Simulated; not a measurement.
In the unnamed program at the r²SCAN level (PAW), CoSn in the hexagonal phase (P6/mmm; Co on 3f, Sn on 1a, Sn on 2d) relaxes to a = 5.242 Å, c = 4.187 Å. Its formation energy from the elements is 0.064 eV/atom, with no fitted shifts.

Electronic character: metallic (no gap). The magnetic state found is non-magnetic (starting moments vanished).

The bulk modulus is 143 GPa. Bader charges are Co -0.33, Sn +0.30 to +0.41 e.

Symmetry was held in the r²SCAN relaxation. The workflow began spin-polarised and lost its moments. Axis ratios of metals converge slowly with the k-mesh, so a and c are less sure than the volume. The references are the lowest solids computed at this level, not always the standard phases. Scalar-relativistic: spin–orbit coupling is off unless named, which matters more the heavier the elements.

Potentials: the later of the program's two PAW sets.
